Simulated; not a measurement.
CoMo:
```xyz
2
Lattice="0.0000 2.3995 2.3995 2.3995 0.0000 2.3995 2.3995 2.3995 0.0000" Properties=species:S:1:pos:R:3 pbc="T T T"
Co     0.0000     0.0000     0.0000
Mo     2.3995     2.3995     2.3995
```

Relaxed with DFT-PBEsol with PAW potentials. Indices refer to the conventional cell of Fm-3m, a = 4.7989 Å, b = 4.7989 Å, c = 4.7989 Å, α = 90.00°, β = 90.00°, γ = 90.00°.

Problem. Simulate the powder diffraction pattern (Cu Kα1, λ = 1.54056 Å; lines above 1 %) up to 2θ = 90°.

Solution. Simulated powder pattern, Cu Kα1, λ = 1.54056 Å (kinematic, ideal powder, no thermal factors, no anomalous dispersion; the 30 strongest lines at most, above 1 %, up to 2θ = 90°):

| 2θ (°) | d (Å) | I/Imax (%) | hkl |
|---|---|---|---|
| 32.28 | 2.771 | 9.9 | (111) |
| 37.45 | 2.399 | 100 | (200) |
| 54.00 | 1.697 | 66 | (220) |
| 64.33 | 1.447 | 4.4 | (311) |
| 67.56 | 1.385 | 22 | (222) |
| 79.89 | 1.200 | 10.0 | (400) |
| 88.80 | 1.101 | 2.2 | (331) |

The start of the workflow was typed in or built on a structure type; neither database checked (COD, Materials Project) lists it. Its standing as an ambient phase is unchecked. Symmetry was held in the PBEsol relaxation. At this level the phase is mechanically unstable. The workflow began spin-polarised and lost its moments. Its formation energy is positive at this level, so the pattern is that of a hypothetical rock-salt structure.

Potentials: the earlier of the program's two PAW sets. The files were generated under PBE; for other functionals the program regenerates the frozen cores, and for LDA and PBEsol the local potential too.
